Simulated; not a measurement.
Relaxed hypothetical Ta (diamond):

```
CELL_PARAMETERS angstrom
      0.00000     6.10395     6.10395
      3.05197     3.05197     6.10395
      3.05197     3.05197     0.00000
ATOMIC_POSITIONS crystal
  Ta 0.00000 0.75000 0.75000
  Ta 0.50000 0.75000 0.75000
  Ta 0.00000 0.50000 0.50000
  Ta 0.50000 0.50000 0.50000
```

The atoms are displaced by Q × the pattern below (from a DFPT mode at X = (0.5, 0.5, 0.0), largest move 1; Q in Å), at fixed cell. It is one choice among 2 degenerate patterns. (q is in reciprocal vectors of the primitive cell; the cell shown is doubled to hold the pattern.)

```csv
atom,x,y,z
Ta1,0.928,0.372,0.000
Ta2,-0.928,-0.372,0.000
Ta3,0.372,0.928,0.000
Ta4,-0.372,-0.928,0.000
```

Level of theory: PBE (plane waves to 420 eV, PAW, scalar-relativistic). k mesh 13×13×13 (Γ-centred), Fermi-Dirac smearing 0.05 eV. E stands for the smeared free energy. With partly filled bands, energies and forces of such displacements shift with the k mesh and the smearing. Spin-orbit coupling is left out, though Ta is heavy. Ta is run without spin polarisation. Ta was placed on the diamond prototype; in this space group it isn't among the measured cells at hand, so it is a hypothetical phase, unless it forms under other conditions; the measured ambient cells at hand have space group No. 229. Ta was relaxed with its symmetry unable to fall. The zero of ΔE is the undisplaced structure. The last digit holds for this mesh only.

```json
[
 {"Q (Å)": "-0.660", "ΔE (meV/cell)": "-3240.8"},
 {"Q (Å)": "-0.550", "ΔE (meV/cell)": "-2628.0"},
 {"Q (Å)": "-0.440", "ΔE (meV/cell)": "-1927.9"},
 {"Q (Å)": "-0.330", "ΔE (meV/cell)": "-1216.6"},
 {"Q (Å)": "-0.220", "ΔE (meV/cell)": "withheld"},
 {"Q (Å)": "-0.110", "ΔE (meV/cell)": "-158.2"},
 {"Q (Å)": "0.000", "ΔE (meV/cell)": "0.0"},
 {"Q (Å)": "0.110", "ΔE (meV/cell)": "-158.2"},
 {"Q (Å)": "0.220", "ΔE (meV/cell)": "withheld"},
 {"Q (Å)": "0.330", "ΔE (meV/cell)": "-1216.6"},
 {"Q (Å)": "0.440", "ΔE (meV/cell)": "-1927.9"},
 {"Q (Å)": "0.550", "ΔE (meV/cell)": "-2628.0"},
 {"Q (Å)": "0.660", "ΔE (meV/cell)": "-3240.8"}
]
```

Q: Fit an even polynomial form (powers 2, 4, 6) to the given rows and predict ΔE at Q = -0.220.

A: Least squares on the 11 given rows: ΔE = (-12900)·Q² + (17170)·Q⁴ + (-10640)·Q⁶, in meV/cell with Q in Å; root-mean-square residual 2.70 meV/cell. At -0.220 the fit gives -585.3 meV/cell; the calculation gives -591.2 meV/cell, so the interpolation is off by 5.9 (+1.0 %). The quadratic term alone would give -624.4 meV/cell: it is negative, as the undisplaced cell is unstable along this move.

(For displaced atoms, the force is minus the slope of the energy, and its curvature is a force constant, which sets phonon frequencies.)
